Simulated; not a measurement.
## Guessed and relaxed cells of Ga₂Cu

Recipe of this trial structure of Ga₂Cu: random cell by space group and Wyckoff sites (P6/mmm, No. 191). Lengths were set from tabulated atomic sizes, so they are only a guess.

start.cif

```cif
data_structure
_symmetry_space_group_name_H-M 'P6/mmm'
_symmetry_Int_Tables_number 191
_cell_length_a 3.3608
_cell_length_b 3.3608
_cell_length_c 6.0177
_cell_angle_alpha 90.000
_cell_angle_beta 90.000
_cell_angle_gamma 120.000
_cell_volume 58.86
loop_
_atom_site_label
_atom_site_type_symbol
_atom_site_symmetry_multiplicity
_atom_site_Wyckoff_symbol
_atom_site_fract_x
_atom_site_fract_y
_atom_site_fract_z
_atom_site_occupancy
Ga1 Ga 2 c 0.33333 0.66667 0.00000 1
Cu1 Cu 1 a 0.00000 0.00000 0.00000 1
```

Level of theory: DFT PBE, scalar-relativistic, plane waves, PAW. Cutoff 420 eV, Gaussian smearing, Γ-centred meshes. Cell and atoms relax first on a coarse mesh and then on a finer one. In between, the cell is made exact in the group found at 0.06 Å. In metals the finer mesh still leaves noise of several meV/atom or more. The steps can't lower the symmetry of their start. No spin polarisation.

end.cif

```cif
data_structure
_symmetry_space_group_name_H-M 'P6/mmm'
_symmetry_Int_Tables_number 191
_cell_length_a 4.5490
_cell_length_b 4.5490
_cell_length_c 2.8484
_cell_angle_alpha 90.000
_cell_angle_beta 90.000
_cell_angle_gamma 120.000
_cell_volume 51.05
loop_
_atom_site_label
_atom_site_type_symbol
_atom_site_symmetry_multiplicity
_atom_site_Wyckoff_symbol
_atom_site_fract_x
_atom_site_fract_y
_atom_site_fract_z
_atom_site_occupancy
Ga1 Ga 2 c 0.33333 0.66667 0.00000 1
Cu1 Cu 1 a 0.00000 0.00000 0.00000 1
```

The symmetry stays P6/mmm (No. 191). The volume per atom shrinks by 13.3 %, from 19.6 to 17.0 Å³. The shortest distance goes from 1.94 Å (Ga–Cu and Ga–Ga) to 2.63 Å (Ga–Cu and Ga–Ga). The ratio c/a of the conventional cell changes by a factor of 0.35. The energy falls by about 4.7 eV/atom (the start's value is from the coarse mesh).

```
Volume per atom                             : 17.02 Å³
Density                                     : 6.60 g/cm³
Formation energy                            : +0.13 eV/atom
Gap on the 12×12×16 mesh of the 3-atom cell : 0 eV (a metal)
```

Energies over the elements count from the elements' standard structures at the same level, with no fitted energy shifts. The separate elements lie lower, so it is unstable against them.

The last run used Gaussian smearing of 0.10 eV. A structure relaxed within its symmetry needn't be a true minimum. In all, the 4 runs took 86 s on 1 thread of AMD EPYC 9R45 96-Core Processor (Zen 5) (shared host). Another cell of Ga2Cu relaxed alike, in Fm-3m, lies 221 meV/atom lower, so this cell isn't the stable form at this level.
